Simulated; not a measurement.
InPt3:
```cif
data_InPt3
_chemical_formula_sum 'In1 Pt3'
_space_group_name_H-M_alt 'Pm-3m'
_space_group_IT_number 221
_space_group_name_Hall '-P 4 2 3'
_cell_length_a 3.96437
_cell_length_b 3.96437
_cell_length_c 3.96437
_cell_angle_alpha 90.000
_cell_angle_beta 90.000
_cell_angle_gamma 90.000
loop_
_atom_site_label
_atom_site_type_symbol
_atom_site_symmetry_multiplicity
_atom_site_Wyckoff_symbol
_atom_site_fract_x
_atom_site_fract_y
_atom_site_fract_z
_atom_site_occupancy
In1 In 1 a 0.00000 0.00000 0.00000 1
Pt1 Pt 3 c 0.00000 0.50000 0.50000 1
```

Relaxed with LDA.

Decompose the optical modes at the zone centre into irreducible representations, and say which are infrared and Raman allowed.

Point group m-3m: Γ_opt = 2T1u + T2u. Infrared: T1u. Raman: none.

Assign frequencies (DFPT, LDA (plane waves, PAW)).

T2u 105, T1u 119, T1u 192 cm⁻¹.

The first step of the workflow began from a Materials Project structure, measured or hypothetical; the Crystallography Open Database files this formula in space group No. 221, but the cells were not matched. Whether it is the stable phase at ambient conditions was not checked. The LDA relaxation kept the symmetry of its start; of distortions, only those at the zone centre were tested. The run is not spin-polarised. As this level gives no gap, phonon frequencies hold no LO–TO term and depend on the k-mesh and smearing (Fermi–Dirac, 0.1 eV here). Scalar-relativistic: spin–orbit coupling is off unless named, which matters more the heavier the elements.

Potentials: the later of the program's two PAW sets.
